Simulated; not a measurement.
**SnO: stiffness from a series of strains**

```
CELL_PARAMETERS angstrom
3.80200 0.00000 0.00000
0.00000 3.80200 0.00000
0.00000 0.00000 4.83600
ATOMIC_POSITIONS crystal
Sn 0.00000 0.50000 0.23850
Sn 0.50000 0.00000 0.76150
O 0.00000 0.00000 0.00000
O 0.50000 0.50000 0.00000
```

Atom numbers follow the list: Sn1, Sn2, O3, O4.

The geometry is COD entry 9008956, unchecked; take it as a test cell.

Spin–orbit coupling is left out, though it moves levels of the heavy atoms by tenths of an eV or more.

Method: DFT, LDA, all-electron LAPW, scalar-relativistic.

Numerical set-up: a Γ-centred 6×6×5 k mesh, Fermi–Dirac smearing of 0.02 eV, basis error target 0.5 meV/atom, no spin polarisation.

The strain is applied along the Cartesian axes of the cell as listed (the other components stay zero). Fractional coordinates are held (clamped ions).

σ is the change of stress from the unstrained cell, whose pressure is -2.85 GPa (positive in compression); in σ tension is positive, so slopes are stress–strain coefficients at that pressure.

Only quantities that a quadratic follows smoothly over the whole series are listed; rougher ones are left out.

```csv
εzz,σzz (GPa),σxx (GPa)
-0.0200,-2.29,-1.25
-0.0100,-1.14,-0.61
0.0000,0.00,0.00
0.0200,2.22,1.10
```

**Question.** Fit the series and read off the stiffness at zero strain.

**Answer.** Least-squares fits y = p0 + p1 x + p2 x² to the rows give σzz (GPa): p1 = 113, p2 = -84; σxx (GPa): p1 = 58.8, p2 = -180. So C33 = 113 GPa and C13 = 59 GPa, for these axes.

**Question.** One run, at εzz = 0.0100, is withheld. Predict its row.

**Answer.** The fits give 1.12, 0.57; the run gave 1.12, 0.57.

Time and hardware: 5 timed runs behind this (inputs of 4 atoms) needed 50 s to 2.1 min of wall time each (median 55 s), on one thread of Arm Neoverse V2. Launch command: `dft run input.yaml --threads 1 --pin off --max-ram 4096MiB --backend cpu --events-out ev --progress --plain --runs-dir out`. The hosts were shared with other jobs. The program was a development build.
